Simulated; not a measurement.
With plane-wave PAW PBE, CuCl in the orthorhombic phase (Pnma; Cu on 4c, Cl on 4c) relaxes to a = 7.488 Å, b = 3.839 Å, c = 5.925 Å. Against the elements it lies at -0.35 eV/atom, with no fitted shifts.

It is gapped at this level: 0.64 eV (direct). The valence maximum lies at Γ and the conduction minimum at Γ. The electron mass is 0.35, 0.52, 0.62 mₑ (principal values). The hole mass is 0.47, 3.3, 12 mₑ (principal values). The magnetic state found is non-magnetic (starting moments vanished).

The start of the workflow was typed in or built on a structure type; neither database checked (COD, Materials Project) lists it. It is not the phase usual at ambient conditions (space group No. 216). The PBE relaxation kept the symmetry of its start; whether a distortion lowers the energy is not shown. The workflow began spin-polarised and lost its moments. The volume moved by 24 % from the start of the relaxation. The references are the lowest solids computed at this level, not always the standard phases (solids in place of the gases).

Potentials: the later of the program's two PAW sets.
